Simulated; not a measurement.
BiOF:
```yaml
crystal:
  lattice:
    - [3.69444, 0.00000, 0.00000]
    - [0.00000, 3.69444, 0.00000]
    - [0.00000, 0.00000, 6.08345]
  atoms:
    - { symbol: Bi, position: [0.00000, 0.50000, 0.78794] }
    - { symbol: Bi, position: [0.50000, 0.00000, 0.21206] }
    - { symbol: O, position: [0.00000, 0.00000, 0.00000] }
    - { symbol: O, position: [0.50000, 0.50000, 0.00000] }
    - { symbol: F, position: [0.50000, 0.00000, 0.65133] }
    - { symbol: F, position: [0.00000, 0.50000, 0.34867] }
```

Cartesian axes are those of the cell as given.

### Question
Give the high-frequency dielectric tensor and the Born effective charge tensors of the independent atoms from DFPT, the unnamed program at the LDA level (PAW).

### Answer

ε∞:
```
5.31  0.00  0.00
0.00  5.31  0.00
0.00  0.00  4.46
```
Z* of atom 1 (Bi), rows: field, columns: displacement, in e:
```
4.59  0.00  0.00
0.00  4.59  0.00
0.00  0.00  3.77
```
Z* of atom 3 (O), rows: field, columns: displacement, in e:
```
-2.80   0.00   0.00
 0.00  -2.80   0.00
 0.00   0.00  -1.87
```
Z* of atom 5 (F), rows: field, columns: displacement, in e:
```
-1.78   0.00   0.00
 0.00  -1.78   0.00
 0.00   0.00  -1.89
```

Static charges for comparison (Bader): Bi1 +1.95, O3 -1.15, F5 -0.81 e. Born charges measure polarisation by displacement and can exceed these by far.

Space group P4/nmm. The workflow started from a Materials Project entry (that database holds measured and hypothetical structures alike); the Crystallography Open Database files this formula in space group No. 129, but the cells were not matched. Its standing as an ambient phase is unchecked. The cell was relaxed with LDA under the symmetry of its start; whether a distortion lowers the energy is not shown. A crystal of weakly bound units computed without a dispersion correction: the cell and the soft elastic constants depend strongly on that. Spin–orbit coupling is left out wherever it is not named.

Potentials: the later of the program's two PAW sets.
